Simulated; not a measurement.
BaF2 (P6_3/mmc), relaxed and computed with several functionals (plane waves, PAW). Much of their spread follows the volume that each gives.

| functional | V (Å³/atom) | B₀ by P(V) fit (GPa) |
|---|---|---|
| PBEsol | 16.43 | ? |
| LDA | 15.53 | 71.1 |
| r²SCAN | 16.81 | 57.3 |
| HSE06 | 17.20 | 46.6 |

### Question
Fit a straight line to ln B₀ against ln V and predict the withheld value.

### Answer
Least squares on the 3 shown rows: ln B₀ = -3.77 × ln V + (14.619), with a scatter of 5.2 %. For PBEsol this gives 58.3. The run itself gave 54.4, a miss of 7.2 % of that.

Not the usual ambient phase: BaF2, P6_3/mmc (Ba on 2c, F on 2a, F on 2d). All cells were relaxed under the symmetry of their starts (and spin orders); stability against distortions was not tested throughout. Spin–orbit coupling is left out wherever it is not named.

Potentials: the later of the program's two PAW sets.

The program is a plane-wave DFT code.
